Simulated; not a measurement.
Ba2As in space group I4/mmm (No. 139; Ba on 4c, Ba on 4e, As on 4e) at seven volumes, plane-wave PAW LDA, shape and atoms relaxed at each. One row is withheld.

```
V (Å³/atom)  P (GPa)
-----------  -------
31.040          3.64
32.063          2.23
33.086          1.02
34.110          0.00
35.133         -0.85
36.156         -1.55
37.179             ?
```

**Question.** Fit the shown pressures and predict the withheld one.

**Answer.** P = (3/2)B₀(x^(7/2) − x^(5/2))[1 + (3/4)(B′ − 4)(x − 1)] with x = (V₀/V)^(2/3). Least squares on the six rows gives V₀ = 34.118 Å³/atom, B₀ = 30.8 GPa, B′ = 4.74. At V = 37.179, x = 0.9443 and P = -2.16 GPa. The run itself gave -2.16 GPa.

The workflow started from an entry of the Crystallography Open Database (COD). Its standing as an ambient phase is unchecked. The LDA relaxation kept the symmetry of its start; whether a distortion lowers the energy is not shown. Spin–orbit coupling is left out wherever it is not named.

Potentials: the later of the program's two PAW sets.
